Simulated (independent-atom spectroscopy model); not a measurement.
## Microprobe k-ratios of CeSi₃Ir

Material: CeSi₃Ir, density 7.829 g/cm³ (from a DFT-relaxed cell). k-ratios are calculated against notional pure-element standards by Monte Carlo with 8000 tracks; absorption is included, secondary fluorescence is not, and H to Be give no line.

Input settings:

```yaml
task: "epma"
elements: ["Ce", "Si", "Ir"]
counts: [1, 3, 1]
density: 7.829   # g/cm^3
beam_energy: 25.0   # keV
take_off_angle: 40   # deg
```

Beam 25 keV at normal incidence, take-off angle 40°.

| line | mass share (%) | k-ratio | k / mass fraction | escaping fraction | mean depth (nm) |
| --- | --- | --- | --- | --- | --- |
| Ce Lα | 33.6 | 0.298 | 0.89 | 0.78 | 480 |
| Si Kα | 20.2 | 0.119 | 0.59 | 0.38 | 540 |
| Ir Mα | 46.1 | 0.292 | 0.63 | 0.38 | 530 |

Run: 1.3 s of CPU time on 1 thread of Intel(R) Xeon(R) Processor @ 2.60GHz (shared host), peak memory 0.87 GiB. The time includes the standards where they had not yet been cached.
